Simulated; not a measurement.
**From a trial cell to the properties of PaS (CsCl-type structure)**

Level of theory: DFT, PBEsol, scalar-relativistic, collinear spin; plane waves to 420 eV with PAW datasets, Γ-centred 10×10×10 mesh, 0.05 eV Gaussian smearing. The datasets are the program's generated set soft_2.

This is a trial structure: such lanthanide and actinide compounds mostly take the rock-salt structure.

Starting cell:

```
Pa S
1.0
     3.55465    0.00000    0.00000
     0.00000    3.55465    0.00000
     0.00000    0.00000    3.55465
Pa S
1 1
Direct
  0.00000 0.00000 0.00000
  0.50000 0.50000 0.50000
```

Starting moments (μB, in the order of the atoms): 2.0, 0.0.

The first steps of the search for zero pressure:

```csv
run,level,k-mesh,kind,V (Å³/atom),P (GPa),gap on the mesh (eV),largest moment (μB)
1,PBEsol,6×6×6,fixed cell,22.46,-16.4,metal,0.81
2,PBEsol,6×6×6,fixed cell,21.33,-13.1,metal,0.68
```

At which volume does PBEsol reach zero pressure?

18.79 Å³/atom, about 16.3 % under the start.

The steps that followed:

```csv
run,level,k-mesh,kind,V (Å³/atom),P (GPa),E − E(final) (meV/atom),gap on the mesh (eV),largest moment (μB)
3,PBEsol,6×6×6,fixed cell,20.27,-8.8,–,metal,0.53
4,PBEsol,6×6×6,fixed cell,19.25,-3.1,–,metal,0.37
5,PBEsol,6×6×6,fixed cell,18.81,-0.1,–,metal,0.00
6,PBEsol,10×10×10,fixed cell,18.81,-0.1,0.0,metal,0.00
7,PBEsol,10×10×10,fixed cell,18.73,0.5,0.1,metal,0.00
8,PBEsol,10×10×10,fixed cell,18.79,0.0,0.0,metal,0.00
```

The cell is relaxed to zero pressure at this level.

The final structure (symmetry read at 0.01 Å). It takes space group Pm-3m (No. 221, cubic). Conventional cell: a = 3.350 Å, b = 3.350 Å, c = 3.350 Å, α = 90.00°, β = 90.00°, γ = 90.00°. Around Pa (site symmetry m-3m) lie 8 S at 2.90 Å. S (site symmetry m-3m) has 8 Pa at 2.90 Å as nearest neighbours. (Neighbours are counted to 15 % beyond the shortest distance.)

At the final geometry the gap, band path included, is zero (metallic) and no site carries a moment. The equation of state gives B0 = 144 GPa and B0′ = 4.6. Against the elements' standard states, run alike and uncorrected, the formation energy is -1.28 eV/atom. The runs in the table took roughly 0.8 core-minutes.

**What lies behind the numbers.**

With 19 valence electrons in the calculation's cell and no magnetic order, the bands, two electrons each, can't all be full or empty: band theory demands a metal. (Only strong correlation, outside this picture, could make a Mott insulator of it.)

Scalar-relativistic only: spin–orbit splittings of the heavy atoms' levels are missing. The starting moments died out; a magnetic state reached from other starts isn't excluded.
